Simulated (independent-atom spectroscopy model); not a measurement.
Simulated microprobe data: single-scattering Monte Carlo (8000 tracks, Dirac elastic cross sections, Joy-Luo stopping), k-ratios against notional pure-element standards, absorption on the way out, no fluorescence or Coster-Kronig feeding. H to Be give no line.

Question: At 10 keV and take-off angle 52.5° a compound of density 4.396 g/cm³ gives the k-ratios Cs Lα 0.251, Ag Lα 0.107, Sb Lα 0.116, Br Lα 0.445. It holds only these elements. What is its simplest formula?

Answer: The composition follows by iterating the matrix correction: Cs₂AgSbBr₆, with mass fractions Cs 27.3 %, Ag 11.1 %, Sb 12.5 %, Br 49.2 %. The matrix corrections, mass fraction over k-ratio, are Cs 1.09, Ag 1.03, Sb 1.08, Br 1.11; the escaping fractions of the generated X-rays are Cs 0.95, Ag 0.91, Sb 0.94, Br 0.77.

Run: 0.49 s of CPU time on 1 thread of Intel(R) Xeon(R) Processor @ 2.60GHz (shared host), peak memory 0.87 GiB. The time includes the standards where they had not yet been cached.
